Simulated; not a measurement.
## BaPtSb-type ThMnGe

Level of theory: DFT, PBEsol, scalar-relativistic, collinear spin; plane waves to 420 eV with PAW datasets, 8×8×8 k-mesh, Gaussian smearing of 0.05 eV; PAW files: the program's generated set soft_2.

```yaml
crystal:
  lattice:
    - [4.30710, 0.00000, 0.00000]
    - [-2.15355, 3.73006, 0.00000]
    - [0.00000, 0.00000, 3.80434]
  atoms:
    - { symbol: Th, position: [0.00000, 0.00000, 0.00000] }
    - { symbol: Mn, position: [0.66667, 0.33333, 0.50000] }
    - { symbol: Ge, position: [0.33333, 0.66667, 0.50000] }
```

This is a trial structure made by placing the elements on a prototype's sites, so it needn't be the stable form.

Magnetic state: ferromagnetic, site spin moments Mn 2.64 μB.

The cell is relaxed to zero pressure at this level.

Path: Γ–M–K–Γ–A–L–H–A | L–M | H–K, with Γ = (0.000, 0.000, 0.000), M = (0.500, 0.000, 0.000), K = (0.333, 0.333, 0.000), A = (0.000, 0.000, 0.500), L = (0.500, 0.000, 0.500), H = (0.333, 0.333, 0.500) in reciprocal vectors of the calculation's cell.

Question: Is it a metal or an insulator, and if it has a gap, where are the band edges on this path?

Answer: A metal: bands cross the Fermi level.

Bands as a text map, energy in eV from the Fermi level (dashes), each leg drawn with the same width, + spin up, o spin down, # both:
```
  3.71 |  #o   #####   o++oo+ +## oo  o +             +oo       #o#     ## 
  3.43 |   +oo#+++######oo++    +   ooo+               #oo     o+++     o##
  3.14 |#####+##########+#######################################o###ooo#+##
  2.86 |oooo###############oooooooooooo################ooo#################
  2.57 |+##########ooooo#####++#####o## o################o##+##########oooo
  2.29 |++++######ooo  o##+++++    ++++################+++###############  
  2.00 |  +++++#######o#+ ++   ++++   +        +++#++++++   +   o####+#o##o
  1.71 |+++ +  ooo######+++ ++++++++++                  ++   +o##oo   o####
  1.43 |      o  oooo#+oo         oo                        oo+ooo   o   o+
  1.14 |    oo      +  +oo        ++##ooooooooooooooooooo#oo oo    oo  oo+ 
  0.86 |   oo     ++  + +oo      # ooooo oooooooooooo oo#oooo ++   oooo++ +
  0.57 |#oooooooo#o###o#o#ooo#oooooo+o#o         oo   o#o+   #oo#ooo  #oo#o
  0.29 | +# ++++++#o    #o+#+ # + #+ +o+ooo###ooo  ooo o+ ###    ++ ## o   
  0.00 |oo###ooooo-------###ooo#o#---+-o#o#ooo######oo#-+-ooo---+oo#ooo-+--
 -0.29 |o+o++ooooooo    o  o+oo #     + o#    oo    +#o+     o##ooo oo #   
 -0.57 |+++o ++++   oooo  #+++++ o    +#o       oo#o  +o     #   ++#  # ooo
 -0.86 | ++ o    +       +  +   + oooooo  ++++++## ###o#oo+++ o +   ++ o   
 -1.14 |   + oo   ++ooo +o +     + ++++++++++++#++++o+++++++   #o  +#+  ooo
 -1.43 |    + oooooo+++#o +       +     ++    #+    + +     + + ooo +++++++
 -1.71 |    o#     +######o              +++++ ++  ++#+   ++++#o    +#+++##
 -2.00 |++###+####+     +#+#+++++      ++++++#++++++++o+  +++######++++#o  
 -2.29 |oo o++++  o+++++o+#ooooo +++++++    o+  +##++ ++++  o#+++++##oo +++
 -2.57 |ooo +++++++##+ #+++ ooooo     oooooo+  oo +o + o  oo#++++++++++    
 -2.86 | o+++     +++##+++ +o    ooooooo o##  o ++ +o  ooo##+        ++#++#
 -3.14 |++#+        +  +  +++++++o     +++oooo +    +o#   oo           +oo 
 -3.43 |++           ++    o++++++    ++#o+++#+      o +  ++            o++
 -3.71 |  +o                     +#++++ +++ +        +#+++ +o          o+o 
 -4.00 |    o        o#o  o+      +    #     +oo    o++o    +o        o+ +#
        Γ      M      K      Γ      A      L      H      AL       MH      K
```

These numbers lack spin–orbit coupling. The run wasn't fully tested for a lower electronic state. Site moments are of spin, integrated over atomic spheres. No antiparallel order was tried.

Timing: a run of the calculation behind this (3 atoms in its input, 2 SCF iterations) took 32 s on 4 threads of Arm Neoverse V1. The command was `dft run input.yaml --threads 4 --pin off --max-ram 4096MiB --backend cpu --events-out ev --progress --plain --runs-dir out`. The host was shared, and the program was a development build.
